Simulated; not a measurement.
P:
```yaml
crystal:
  lattice:
    - [0.00000, 2.69058, 2.69058]
    - [2.69058, 0.00000, 2.69058]
    - [2.69058, 2.69058, 0.00000]
  atoms:
    - { symbol: P, position: [0.00000, 0.00000, 0.00000] }
    - { symbol: P, position: [0.25000, 0.25000, 0.25000] }
```

Relaxed with PBEsol. Special points in fractions of this cell's reciprocal vectors: Γ (0.000, 0.000, 0.000); X (0.500, 0.000, 0.500); U (0.625, 0.250, 0.625); K (0.375, 0.375, 0.750); L (0.500, 0.500, 0.500); W (0.500, 0.250, 0.750).

### Question
List the band energies nearest the Fermi level at these points for DFT-PBEsol with PAW potentials.

### Answer
In eV from the Fermi level; about four levels below and three above (degenerate sets whole), none deeper than 8.9 eV; … stands for higher levels left out; points with the same levels are listed once.

```
k                    below                above
-  -----------------------  -------------------
Γ  -3.09 -0.12 -0.12 -0.12               5.80 …
X  -5.76 -5.76 -1.47 -1.47  5.98 5.98 8.76 8.76
U        -6.79 -5.39 -1.13       1.53 4.30 4.32
L        -4.39 -4.39 -2.45       1.12 1.12 5.75
W              -6.41 -6.41  1.57 1.57 2.27 2.27
```

Space group Fd-3m (diamond). The start of the workflow was typed in or built on a structure type; neither database checked (COD, Materials Project) lists it. It is not the phase usual at ambient conditions (space group No. 64). The cell was relaxed with PBEsol under the symmetry of its start. At this level the phase is mechanically unstable.

Potentials: the earlier of the program's two PAW sets. The files were generated under PBE; for other functionals the program regenerates the frozen cores, and for LDA and PBEsol the local potential too.
